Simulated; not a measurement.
A starting guess for HfIr$_{3}$:

```yaml
crystal:
  lattice:
    - [-1.96814, 1.96814, 4.38392]
    - [1.96814, -1.96814, 4.38392]
    - [1.96814, 1.96814, -4.38392]
  atoms:
    - { symbol: Ir, position: [0.50000, 0.50000, 0.00000] }
    - { symbol: Ir, position: [0.75000, 0.25000, 0.50000] }
    - { symbol: Ir, position: [0.25000, 0.75000, 0.50000] }
    - { symbol: Hf, position: [0.00000, 0.00000, 0.00000] }
```

**Question.** What pressure does PBE in a plane-wave PAW code find here?

**Answer.** -15.6 GPa.

**Question.** Cell and atoms are relaxed under the start's symmetry. What changes?

**Answer.** The volume shrinks by 7.3 % and the energy changes by -146 meV/atom; space group I4/mmm. Structure at the end of this first relaxation, on a 12×12×12 k-mesh:
```yaml
crystal:
  lattice:
    - [-1.98944, 1.98944, 3.97799]
    - [1.98944, -1.98944, 3.97799]
    - [1.98944, 1.98944, -3.97799]
  atoms:
    - { symbol: Ir, position: [0.50000, 0.50000, 0.00000] }
    - { symbol: Ir, position: [0.75000, 0.25000, 0.50000] }
    - { symbol: Ir, position: [0.25000, 0.75000, 0.50000] }
    - { symbol: Hf, position: [0.00000, 0.00000, 0.00000] }
```

A made-up cell: these elements were put on the sites of a structure type; neither database checked (COD, Materials Project) lists it. COD files the formula under space group No. 221, so this cell is another polymorph or a model. Whether it is the stable phase at ambient conditions was not checked. The PBE relaxation kept the symmetry of its start; whether a distortion lowers the energy is not shown. No spin polarisation was allowed. Spin–orbit coupling is left out wherever it is not named.

Potentials: the earlier of the program's two PAW sets.
